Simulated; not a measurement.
Phonons of a relaxed structure of AlRh by density-functional perturbation theory (low response-accuracy setting, no LO–TO term) at Γ and zone-boundary points with q components 0 or ½ of the primitive reciprocal vectors. These are PBEsol (plane waves to 420 eV, PAW, scalar-relativistic) values and carry that method's errors. Γ-centred k-mesh 16×16×16, Fermi–Dirac smearing 0.05 eV. The values are rounded to 5 cm⁻¹; in metals and narrow-gap cells they move by 10 % and more with mesh and smearing.

```xyz
2
Lattice="2.9722 0.0000 0.0000 0.0000 2.9722 0.0000 0.0000 0.0000 2.9722" Properties=species:S:1:pos:R:3 pbc="T T T"
Al     1.4861     1.4861     1.4861
Rh     0.0000     0.0000     0.0000
```

Space group Pm-3m (No. 221), CsCl type.

Is this structure dynamically stable at those wavevectors?

No instability shows at these points (nothing beyond 15i cm⁻¹, the threshold used here). Other wavevectors were not sampled, so this does not prove stability.

Give the phonon wavenumbers.


```csv
q,wavenumbers (cm⁻¹; i marks imaginary)
Γ,"0 (×3), 290 (×3)"
"X (½, 0, 0)","140 (×2), 220, 280 (×2), 405"
"M (½, ½, 0)","150, 165 (×2), 260, 340 (×2)"
"R (½, ½, ½)","200 (×3), 335 (×3)"
```

No spin polarisation in the result.

The first start was generated by placing the elements on the sites of a structure type. Materials Project lists a structure of AlRh in the same space group, Pm-3m (No. 221); the sites were not compared with it, nor with measured phases.
